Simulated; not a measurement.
Sr (fcc (Cu type), Fm-3m), a = b = c = 6.099 Å, α = β = γ = 90.00°; the cell used has 1 atom.

A property workflow with the unnamed program at the r²SCAN level (PAW), all on one shared machine, so costs are rough. They are CPU times relative to one bare SCF run on the 12×12×12 mesh, and much of their spread comes from the meshes listed.

```
step                                                k-mesh, cutoff  relative cost
--------------------------------------  --------------------------  -------------
first relaxation (coarse mesh)                       9×9×9, 500 eV            [?]
final relaxation                                  12×12×12, 500 eV              3
SCF, bands and DOS                                12×12×12, 500 eV            [?]
SCF and bands with spin–orbit coupling               9×9×9, 500 eV              7
elastic tensor (finite strains)                   24×24×24, 500 eV            100
phonon dispersion (DFPT)                12×12×12 (q 4×4×4), 500 eV            200
Bader charges                                     12×12×12, 500 eV            [?]
six volumes for the equation of state             12×12×12, 500 eV              6
```

### Question
Estimate the withheld costs. The DOS was computed on a denser 18×18×18 mesh, after the SCF run on the mesh listed.

### Answer

- first relaxation (coarse mesh), relative cost: 3
- Bader charges, relative cost: 2
- SCF, bands and DOS, relative cost: 6

Symmetry was held in the r²SCAN relaxation. As this level gives no gap, shear constants depend on the k-mesh and smearing (Fermi–Dirac, 0.1 eV here). Spin–orbit coupling is left out wherever it is not named.

Potentials: the later of the program's two PAW sets.
